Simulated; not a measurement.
Ru: field gradients against cell size

Reference cell: a COD entry, whose atoms a relaxation with PBE at fixed cell left in place.

```
Ru
1.0
     2.70580    0.00000    0.00000
    -1.35290    2.34329    0.00000
     0.00000    0.00000    4.28190
Ru
2
Direct
  0.33333 0.66667 0.25000
  0.66667 0.33333 0.75000
```

Atoms are numbered from 1 in the order listed; like atoms form one site, named after its first atom.

Level of theory: DFT, PBE, plane waves and PAW, scalar-relativistic, 420 eV cutoff, Γ-centred 20×20×11 k-points, Fermi–Dirac smearing 0.05 eV.

The cell is scaled uniformly, and the ions relax again at each size.

Task: How do the gradients (10²¹ V/m²) respond?

Result: 

| V/V₀ | Ru V_zz (η) |
| --- | --- |
| 0.94 | -1.34 (0.00) |
| 0.96 | -1.29 (0.00) |
| 0.98 | -1.24 (0.00) |
| 1.00 | -1.19 (0.00) |
| 1.02 | -1.14 (0.00) |
| 1.04 | -1.10 (0.00) |
| 1.06 | -1.05 (0.00) |

Logarithmic slopes d ln|V_zz|/d ln V over the series: Ru -2.0. Point charges on a uniformly scaled lattice would give −1; charge that moves in the bonds makes the difference.

At this cell the principal stresses reach 5 GPa in size with PBE, which can matter for small gradients. The run finds no gap above 0.1 eV (a metal, or nearly one), so the gradients can move by 10 % or more with the k-mesh. Without spin–orbit coupling (the program notes it for Ru) the gradients can shift by some per cent, and by up to a factor of two, as the program warns. With these PAW files V_zz is typically within 2 to 3 % of all-electron values, but misses above 10 % occur on Ru.

Time and hardware: 7 timed runs behind this (inputs of 2 atoms) needed 4.5 to 4.9 s of wall time each (median 4.8 s), on one thread of Intel Xeon 6975P-C (Granite Rapids). Launch command: `dft run input.yaml --threads 1 --pin off --max-ram 3072MiB --backend cpu --events-out ev --progress --plain --runs-dir out`. The hosts were shared, and the program was a development build.
